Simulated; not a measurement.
Polymorphs of ZnO, each relaxed with r²SCAN in a plane-wave PAW code:

A: NiAs type (P6_3/mmc), a = 2.9772 Å, b = 2.9772 Å, c = 5.1261 Å, α = 90.00°, β = 90.00°, γ = 120.00°

B: rock salt (Fm-3m), a = b = c = 4.268 Å, α = β = γ = 90.00°

C: wurtzite (P6_3mc), a = 3.2350 Å, b = 3.2350 Å, c = 5.2114 Å, α = 90.00°, β = 90.00°, γ = 120.00°

D: CsCl type (Pm-3m), a = b = c = 2.645 Å, α = β = γ = 90.00°

Q: Order them by energy per atom at 0 K (lowest first) at the level r²SCAN.

A: C (+0 meV/atom), B (+101 meV/atom), A (+195 meV/atom), D (+740 meV/atom)

Q: Give each one's gap.

A: A 1.35 eV; B 1.56 eV; C 1.23 eV; D no gap.

Constructed cells (a structure type filled with these elements, in neither database checked): D. Not the usual ambient phase: A; B; D. Unstable at this level: D. All cells were relaxed under the symmetry of their starts (and spin orders); stability against distortions was not tested throughout.

Energies hold the estimated change up to a 700 eV cutoff; steps of a few meV lie near the error of the meshes.

Potentials: the earlier of the program's two PAW sets.
